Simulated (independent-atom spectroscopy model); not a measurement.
Simulated for a thin foil from relativistic binary-encounter-Bethe cross sections with tabulated yields, Coster-Kronig feeding and branching; no absorption or detector response. Only a fixed set of main lines is modelled (Kα, Kβ; from Sc Lℓ, Lη, Lα, Lβ1-4,6,15, Lγ1-3; from Gd Mα and Mβ, which are rough), and Siegbahn partners within 80 eV are merged at their weighted mean. Lines under 0.5 % are left out. Conditions: 60 keV beam, spectrum up to 40 keV.

Q: Which composition gives this spectrum?

```csv
energy (keV),relative intensity
0.183,51.0
1.773,100.0
1.834,31.5
7.387,2.0
8.391,43.5
8.724,0.50
9.525,2.8
9.672,18.7
9.819,3.5
9.960,7.7
11.285,3.5
11.646,1.6
```

In this model the signal per atom, relative to the largest, is 0.204 for the peak at 0.183, 1.00 for the peak at 1.773.

A. BW
B. B₁₀W
C. BW₂
D. B₅W₂

A: D. Assignments: 0.183 B Kα1,2, 1.773 W Mα1,2, 1.834 W Mβ, 7.387 W Lℓ, 8.391 W Lα1,2, 8.724 W Lη, 9.525 W Lβ4, 9.672 W Lβ1, 9.819 W Lβ3, 9.960 W Lβ2,15, 11.285 W Lγ1, 11.646 W Lγ2,3. Intensity over signal per atom gives B 51.0/0.204 ≈ 250, W 100.0/1.00 ≈ 100, in the ratio 5 : 2.
